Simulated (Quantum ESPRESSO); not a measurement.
# Quadrupole interaction in CaHCl (changed cell)

```
CaClH
1.0
    3.79760     0.00000     0.00000
    0.00000     3.79760     0.00000
    0.00000     0.00000     6.97184
Ca H Cl
2 2 2
Direct
  0.00000   0.50000   0.81130
  0.50000   0.00000   0.18870
  0.50000   0.50000   0.00000
  0.00000   0.00000   0.00000
  0.50000   0.00000   0.65587
  0.00000   0.50000   0.34413
```
The cell was made here from a computed Materials Project entry: strained by +1 % along the unique axis and by -0.5 % across it, atoms relaxed (PBE without dispersion, pw.x of a modified build of Quantum ESPRESSO, symmetry kept). The parent is CaHCl in P4/nmm; whether this form has been observed was not checked. Stability against distortions was not tested.

Convention: |Vzz| is the largest principal value, η_Q = (Vxx − Vyy)/Vzz, |C_Q| = |eQVzz/h|. Cores are frozen. Against all-electron runs on small test molecules, this scheme's |Vzz| missed by −3 to −9 % on Cl. Ca had no test against all-electron runs. The structure is static (0 K, no zero-point motion).

Quadrupole moments taken as inputs (sizes, barn, from the tables of PySCF and pymatgen): ⁴³Ca 0.0408, ²H 0.00286, ³⁵Cl 0.0817.

### Question
What do the calculations give at each independent site (field gradients by PBE PAW (JTH datasets; density from pw.x of Quantum ESPRESSO, gradients reconstructed from it by a script), 30 Ha, k-mesh 6×6×4 through Γ)?

### Answer
```json
[
 {"site": "Ca (atoms 1, 2)", "site symmetry": "4mm", "Vzz (10²¹ V/m²)": "1.10", "η_Q": "0.00", "∣C_Q∣ (MHz)": "1.08 (⁴³Ca)"},
 {"site": "H (atoms 3, 4)", "site symmetry": "-4m2", "Vzz (10²¹ V/m²)": "under 0.2", "η_Q": "–", "∣C_Q∣ (MHz)": "under 0.013 (²H)"},
 {"site": "Cl (atoms 5, 6)", "site symmetry": "4mm", "Vzz (10²¹ V/m²)": "-1.80", "η_Q": "0.00", "∣C_Q∣ (MHz)": "3.55 (³⁵Cl)"}
]
```
